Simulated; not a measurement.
LaScHO₂:
```cif
data_HLaO2Sc
_chemical_formula_sum 'La1 Sc1 O2 H1'
_space_group_name_H-M_alt 'P 1'
_space_group_IT_number 1
_cell_length_a 4.13645
_cell_length_b 4.13645
_cell_length_c 3.74530
_cell_angle_alpha 90.000
_cell_angle_beta 90.000
_cell_angle_gamma 90.000
loop_
_space_group_symop_operation_xyz
  'x, y, z'
loop_
_atom_site_label
_atom_site_type_symbol
_atom_site_fract_x
_atom_site_fract_y
_atom_site_fract_z
_atom_site_occupancy
La1 La 0.50000 0.50000 0.50000 1
Sc1 Sc 0.00000 0.00000 0.00000 1
O1 O 0.50000 0.00000 0.00000 1
O2 O 0.00000 0.50000 0.00000 1
H1 H 0.00000 0.00000 0.50000 1
```

Relaxed with plane-wave PAW r²SCAN. Indices refer to the conventional cell of P4/mmm, a = 4.136 Å, b = 4.136 Å, c = 3.745 Å, α = 90.00°, β = 90.00°, γ = 90.00°.

Problem. Simulate the powder diffraction pattern (neutron, λ = 1.5401 Å; lines above 1 %) up to 2θ = 90°.

Solution. Simulated powder pattern, neutron, λ = 1.5401 Å (kinematic, ideal powder, no thermal factors, coherent scattering alone; the 30 strongest lines at most, above 1 %, up to 2θ = 90°):

```json
[
 {"2θ (°)": "23.73", "d (Å)": "3.745", "I/Imax (%)": "29", "hkl": "(001)"},
 {"2θ (°)": "30.53", "d (Å)": "2.925", "I/Imax (%)": "2.5", "hkl": "(110)"},
 {"2θ (°)": "32.21", "d (Å)": "2.776", "I/Imax (%)": "100", "hkl": "(101)"},
 {"2θ (°)": "39.03", "d (Å)": "2.305", "I/Imax (%)": "1.7", "hkl": "(111)"},
 {"2θ (°)": "43.72", "d (Å)": "2.068", "I/Imax (%)": "39", "hkl": "(200)"},
 {"2θ (°)": "48.56", "d (Å)": "1.873", "I/Imax (%)": "16", "hkl": "(002)"},
 {"2θ (°)": "50.34", "d (Å)": "1.811", "I/Imax (%)": "29", "hkl": "(201)"},
 {"2θ (°)": "55.33", "d (Å)": "1.659", "I/Imax (%)": "77", "hkl": "(211)"},
 {"2θ (°)": "58.45", "d (Å)": "1.577", "I/Imax (%)": "1.6", "hkl": "(112)"},
 {"2θ (°)": "63.54", "d (Å)": "1.462", "I/Imax (%)": "21", "hkl": "(220)"},
 {"2θ (°)": "67.38", "d (Å)": "1.388", "I/Imax (%)": "40", "hkl": "(202)"},
 {"2θ (°)": "68.84", "d (Å)": "1.362", "I/Imax (%)": "18", "hkl": "(221)"},
 {"2θ (°)": "72.13", "d (Å)": "1.308", "I/Imax (%)": "1.2", "hkl": "(310)"},
 {"2θ (°)": "73.04", "d (Å)": "1.294", "I/Imax (%)": "26", "hkl": "(301)"},
 {"2θ (°)": "76.17", "d (Å)": "1.248", "I/Imax (%)": "3.9", "hkl": "(003)"},
 {"2θ (°)": "77.15", "d (Å)": "1.235", "I/Imax (%)": "1.2", "hkl": "(311)"},
 {"2θ (°)": "80.23", "d (Å)": "1.195", "I/Imax (%)": "23", "hkl": "(103)"},
 {"2θ (°)": "83.84", "d (Å)": "1.153", "I/Imax (%)": "30", "hkl": "(222)"},
 {"2θ (°)": "89.18", "d (Å)": "1.097", "I/Imax (%)": "42", "hkl": "(321)"}
]
```

The start of the workflow was typed in or built on a structure type; neither database checked (COD, Materials Project) lists it. Its standing as an ambient phase is unchecked. Symmetry was held in the r²SCAN relaxation; its stability against distortions is not shown here. No spin polarisation was allowed. Spin–orbit coupling is left out wherever it is not named.

Potentials: the earlier of the program's two PAW sets. The files were generated under PBE; for other functionals the program regenerates the frozen cores, and for LDA and PBEsol the local potential too.
